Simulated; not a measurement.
Yb:
```
Yb
1.0
   -3.21033     3.21033     1.71777
    3.21033    -3.21033     1.71777
    3.21033     3.21033    -1.71777
Yb
2
Cartesian
  0.00000   3.21033   0.85888
  0.00000   0.00000   0.00000
```

Relaxed with PBE. Special points in fractions of this cell's reciprocal vectors: Γ (0.000, 0.000, 0.000); X (0.000, 0.000, 0.500); M (-0.500, 0.500, 0.500); Z (0.322, 0.322, -0.322); Z0 (-0.322, 0.678, 0.322); P (0.250, 0.250, 0.250); N (0.000, 0.500, 0.000).

List the band energies nearest the Fermi level at these points for PBE in a plane-wave PAW code.

In eV from the Fermi level; about four levels below and three above (degenerate sets whole), none deeper than 8.9 eV; points with the same levels are listed once.

| k | below | above |
|---|---|---|
| Γ | -0.35 -0.33 -0.32 -0.32 | 0.54 1.14 1.99 |
| X | -0.31 -0.31 -0.30 -0.30 | 1.18 1.18 2.09 2.09 |
| M | -0.34 -0.34 -0.34 -0.34 -0.29 -0.29 | 0.18 0.18 1.99 1.99 |
| Z | -0.31 -0.31 -0.16 -0.16 | 0.17 0.31 0.68 |
| P | -0.18 -0.18 -0.16 -0.16 | 2.49 2.49 4.32 4.32 |
| N | -0.33 -0.32 -0.32 -0.31 -0.16 | 0.11 1.24 1.52 |

Space group I4_1/amd (β-Sn type). The cell is a constructed one: a structure type filled with these elements; neither database checked (COD, Materials Project) lists it. It is not the phase usual at ambient conditions (space group No. 225). The PBE relaxation kept the symmetry of its start; of distortions, only those at the zone centre were tested, and one mode there is weakly imaginary. The workflow began spin-polarised and lost its moments. The 4f shell is in the valence. No Hubbard U is applied. Scalar-relativistic: spin–orbit coupling is off unless named, which matters more the heavier the elements.

Potentials: the later of the program's two PAW sets.
